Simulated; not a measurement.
CdGa2Te4:
```
CELL_PARAMETERS angstrom
     -3.13345     3.13345     6.00387
      3.13345    -3.13345     6.00387
      3.13345     3.13345    -6.00387
ATOMIC_POSITIONS crystal
  Cd 0.00000 0.00000 0.00000
  Ga 0.25000 0.75000 0.50000
  Ga 0.50000 0.50000 0.00000
  Te 0.11493 0.58737 0.97827
  Te 0.41263 0.39089 0.52756
  Te 0.60911 0.13667 0.02173
  Te 0.86333 0.88507 0.47244
```

Relaxed with plane-wave PAW PBE. Indices refer to the conventional cell of I-4, a = b = 6.2669 Å, c = 12.0077 Å, α = β = γ = 90.00°.

Simulate the powder diffraction pattern (Mo Kα, λ = 0.71073 Å; lines above 1 %) up to 2θ = 45°.

Simulated powder pattern, Mo Kα, λ = 0.71073 Å (kinematic, ideal powder, no thermal factors, no anomalous dispersion; the 30 strongest lines at most, above 1 %, up to 2θ = 45°):

| 2θ (°) | d (Å) | I/Imax (%) | hkl |
|---|---|---|---|
| 9.20 | 4.431 | 3.8 | (110) |
| 11.44 | 3.565 | 100 | (112) |
| 12.09 | 3.373 | 4.2 | (103) |
| 13.02 | 3.133 | 5.8 | (200) |
| 14.70 | 2.778 | 6.7 | (202) |
| 14.96 | 2.729 | 7.0 | (211)+(121) |
| 16.44 | 2.485 | 5.0 | (114) |
| 18.46 | 2.216 | 26 | (220) |
| 18.87 | 2.168 | 48 | (204) |
| 19.89 | 2.058 | 2.9 | (301) |
| 21.77 | 1.882 | 34 | (132)+(312) |
| 22.47 | 1.824 | 15 | (116)+(125) |
| 24.82 | 1.654 | 3.1 | (134)+(314) |
| 25.76 | 1.594 | 3.2 | (323)+(233) |
| 26.22 | 1.567 | 9.0 | (400) |
| 27.39 | 1.501 | 3.4 | (008) |
| 27.69 | 1.485 | 3.4 | (226) |
| 28.69 | 1.434 | 7.0 | (332) |
| 29.23 | 1.408 | 14 | (316)+(136) |
| 32.50 | 1.270 | 17 | (244)+(424) |
| 33.23 | 1.243 | 6.8 | (228) |
| 34.33 | 1.204 | 7.3 | (512)+(152) |
| 34.80 | 1.188 | 3.2 | (336) |
| 38.28 | 1.084 | 4.0 | (408) |
| 39.25 | 1.058 | 4.3 | (352)+(532) |
| 39.67 | 1.047 | 4.1 | (156)+(516) |
| 40.49 | 1.027 | 2.9 | (1 3 10)+(3 1 10) |
| 42.03 | 0.991 | 3.1 | (260)+(620) |
| 42.23 | 0.986 | 3.0 | (604) |
| 44.09 | 0.947 | 3.0 | (536)+(356) |

The workflow started from a Materials Project entry (that database holds measured and hypothetical structures alike); the Crystallography Open Database files this formula in space group No. 82, but the cells were not matched. Whether it is the stable phase at ambient conditions was not checked. The PBE relaxation kept the symmetry of its start; its stability against distortions is not shown here. Spin–orbit coupling is left out wherever it is not named.

Potentials: the later of the program's two PAW sets.
